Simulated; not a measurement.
Relaxed-ion elastic tensor of TiO (rock salt, space group No. 225) in GPa (Voigt order), PBEsol (plane waves, PAW); density 5.63 g/cm³, 9.42 Å³ per atom.

```tsv
	1	2	3	4	5	6
1	572	86.6	86.6	0.0	0.0	0.0
2	86.6	572	86.6	0.0	0.0	0.0
3	86.6	86.6	572	0.0	0.0	0.0
4	0.0	0.0	0.0	20.0	0.0	0.0
5	0.0	0.0	0.0	0.0	20.0	0.0
6	0.0	0.0	0.0	0.0	0.0	20.0
```

Question: Is the crystal mechanically stable?

Answer: Yes: the smallest eigenvalue of C is 20.0 GPa.

Question: Work out the Voigt and Reuss bounds. Is their mean of use?

Answer: K_V = 248, K_R = 248; G_V = 109, G_R = 31.6 GPa. The bounds lie so far apart that a Hill average or a Debye temperature from it would say little.

Space group Fm-3m (rock salt). The workflow started from an entry of the Crystallography Open Database (COD), which files this formula under 2 space groups. Its standing as an ambient phase is unchecked. The PBEsol relaxation kept the symmetry of its start; of distortions, only those at the zone centre were tested. The run is not spin-polarised. As this level gives no gap, shear constants depend on the k-mesh and smearing (Fermi–Dirac, 0.1 eV here).

Potentials: the later of the program's two PAW sets.
